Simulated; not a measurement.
The relaxed structure here is a generated cell of GaCo: the first start was made by placing the elements on the sites of a structure type, and the end was not matched to a known phase here, so it may be hypothetical.

One starting cell of GaCo (a generated trial cell of GaCo in the AFLOW prototype AB_hP2_187_d_a (B_h, as in WC)) was relaxed twice with the program (plane waves, PAW, scalar-relativistic): with PBEsol at 420 eV and with PBE at 420 eV. The PBEsol result:

Space group P-6m2 (No. 187); a = b = 2.729 Å, c = 3.739 Å, α = β = 90.00°, γ = 120.00°

```
atom  site  symmetry       x       y       z
----  ----  --------  ------  ------  ------
Ga      1a      -6m2  0.0000  0.0000  0.0000
Co      1d      -6m2  0.3333  0.6667  0.5000
```

```
quantity                                 PBEsol            PBE
--------------------------------  -------------  -------------
space group                               P-6m2          P-6m2
volume (Å³/atom)                          12.06          12.64
a (Å)                                     2.729          2.777
c (Å)                                     3.739          3.787
gap (eV, no spin-orbit coupling)           0.00           0.00
spin order                        ferromagnetic  ferromagnetic
net moment (μB/atom)                       0.33           0.36
```

Both levels end in the same structure; PBE's volume is 4.9 % larger. Neither column is exact.

Spin states reached: ferromagnetic; spin orders were not searched systematically.

The run could not lose the symmetry of its start; a randomly shaken copy of 4 atoms returns to this structure.

All atoms sit on sites fixed by symmetry, so only the cell could relax.

The program is a code for electronic structure.
